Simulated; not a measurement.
**A trial form of TiCuNi2**

Computed with DFT PBE, scalar-relativistic, plane waves, PAW. Cutoff 420 eV, Gaussian smearing, Γ-centred meshes. Cell and atoms relax first on a coarse mesh and then on a finer one. In between, the cell is made exact in the group found at 0.06 Å. In metals the finer mesh still leaves noise of several meV/atom or more. The steps can't lower the symmetry of their start. Collinear spin, starting moments Ni 2.0 (×2) μB.

A trial structure of TiCuNi2 was built thus: random cell by space group and Wyckoff sites (Pmmm, No. 47). The dimensions are guesses.

```cif
data_structure
_symmetry_space_group_name_H-M 'P 1'
_symmetry_Int_Tables_number 1
_cell_length_a 3.5678
_cell_length_b 3.5679
_cell_length_c 4.0251
_cell_angle_alpha 90.000
_cell_angle_beta 90.000
_cell_angle_gamma 90.000
_cell_volume 51.24
loop_
_atom_site_label
_atom_site_type_symbol
_atom_site_fract_x
_atom_site_fract_y
_atom_site_fract_z
_atom_site_occupancy
Ti1 Ti 0.50000 0.50000 0.00000 1
Cu1 Cu 0.50000 0.50000 0.50000 1
Ni1 Ni 0.50000 0.00000 0.50000 1
Ni2 Ni 0.00000 0.00000 0.50000 1
```

The zero of energy is the elements' standard structures at the same level; no fitted shifts are applied.

Question: Where does the relaxation end?

Answer: The symmetry stays Pmmm (No. 47). The volume per atom grows by 69.4 %, from 12.8 to 21.7 Å³. The shortest distance goes from 1.78 Å (Cu–Ni and Ni–Ni) to 2.16 Å (Ni–Ni). The energy falls by about 2.0 eV/atom (the start's value is from the coarse mesh). Conventional cell: a = 4.324 Å, b = 4.371 Å, c = 4.593 Å. Ti has 2 Cu at 2.30 Å; around Cu lie 2 Ni at 2.19 Å and 2 Ti at 2.30 Å; Ni on its first site is surrounded by 2 Ni at 2.16 Å and 2 Cu at 2.19 Å; around Ni on its second site lie 2 Ni at 2.16 Å.

```xyz
4
Lattice="4.3237 0.0000 0.0000 0.0000 4.3709 0.0000 0.0000 0.0000 4.5930" Properties=species:S:1:pos:R:3 pbc="T T T"
Ti    2.1618    2.1855    0.0000
Cu    2.1618    2.1855    2.2965
Ni    2.1618    0.0000    2.2965
Ni    0.0000    0.0000    2.2965
```

Question: Give its energy and gap.

Answer: The energy over the elements is +1.45 eV/atom, the gap on the 12×12×10 mesh of the 4-atom cell is 0 eV (a metal) and the net moment per atom is 0.68 μB. The moment by site is Ti 1.0; Ni 0.5, 0.9 μB.

A positive value: parting into the elements would lower its energy.

The last run used collinear spin and Gaussian smearing of 0.10 eV. The magnetic state reached may not be the lowest. Symmetry constrained the relaxation, so the result can be a saddle point. Site moments count only spheres around the atoms; the net moment includes the space between them.

Wall-clock times with 4 atoms in the input, where recorded: PBE single point, 4.6 s; PBE cell relaxation (2 runs), 34 s to 2 min each. They ran on 4 threads of Intel Xeon 6975P-C (Granite Rapids). Launch command: `dft run input.yaml --threads 4 --pin off --max-ram 8192MiB --backend cpu --events-out ev --progress --plain --runs-dir out`. The times give a sense of scale, and aren't a controlled comparison. The hosts were shared with other jobs. The program was a development build.
